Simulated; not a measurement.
EuF2:
```
CELL_PARAMETERS angstrom
      0.00000     2.90355     2.90355
      2.90355     0.00000     2.90355
      2.90355     2.90355     0.00000
ATOMIC_POSITIONS crystal
  Eu 0.00000 0.00000 0.00000
  F  0.75000 0.75000 0.75000
  F  0.25000 0.25000 0.25000
```
The run started spin-polarised and ended ferromagnetic.

Relaxed with r²SCAN. Special points in fractions of this cell's reciprocal vectors: Γ (0.000, 0.000, 0.000); X (0.500, 0.000, 0.500); U (0.625, 0.250, 0.625); K (0.375, 0.375, 0.750); L (0.500, 0.500, 0.500); W (0.500, 0.250, 0.750).

### Question
List the band energies nearest the Fermi level at these points for r²SCAN in a plane-wave PAW code.

### Answer
In eV from the Fermi level; about four levels below and three above (degenerate sets whole), none deeper than 8.9 eV; points with the same levels are listed once.

```csv
k,below,above
Γ ↑,-0.19 -0.19 -0.19 -0.19 -0.04,2.80 2.80 5.58 5.58 5.58
X ↑,-0.23 -0.20 -0.20 -0.10,0.92 3.10 4.21
U ↑,-0.26 -0.23 -0.20 -0.10,1.31 3.39 3.62
L ↑,-0.22 -0.18 -0.18 -0.13,2.92 2.92 3.18
W ↑,-0.24 -0.23 -0.23 -0.10,1.38 3.51 3.80 3.80
Γ ↓,-7.32 -7.32 -7.32,0.48 3.95 3.95
X ↓,-7.97 -7.97 -7.52 -7.52 -7.27,1.50 4.18 5.63
U ↓,-7.94 -7.74 -7.43 -7.34,1.75 4.45 4.73
L ↓,-8.08 -7.86 -7.58 -7.58,3.34 3.98 3.98
W ↓,-7.76 -7.76 -7.45 -7.35,1.77 4.63 4.89 4.89
```

Space group Fm-3m (fluorite). The workflow started from a Materials Project entry (that database holds measured and hypothetical structures alike); the Crystallography Open Database files this formula in space group No. 225, but the cells were not matched. Its standing as an ambient phase is unchecked. The r²SCAN relaxation kept the symmetry of its start; whether a distortion lowers the energy is not shown. Magnetic state: ferromagnetic, chosen from 3 collinear starts compared on coarse meshes (ties went to the first, and starts can fall back to one state), not a proven ground state. The 4f shell is in the valence, and the state reached may lie above the lowest one. Other orbital occupations within this spin state were not tried. No Hubbard U is applied. The almost vanishing gap between the filled 4f levels and the conduction band is a failure of this calculation: real EuF2 is an insulator. Semilocal functionals without U place the filled 4f levels too close to the conduction band, and the PAW potentials may narrow the gap further; it was not checked against an all-electron calculation, so r²SCAN itself may give a wider one. The ↑ level at -0.04 eV at Γ is the bottom of the conduction band. It lies above the highest 4f level listed (-0.10 eV), and falls below the Fermi level only because the Gaussian smearing of 0.05 eV is as wide as the gap, so these levels don't show a true semimetal. Spin–orbit coupling is left out wherever it is not named.

Potentials: the later of the program's two PAW sets.
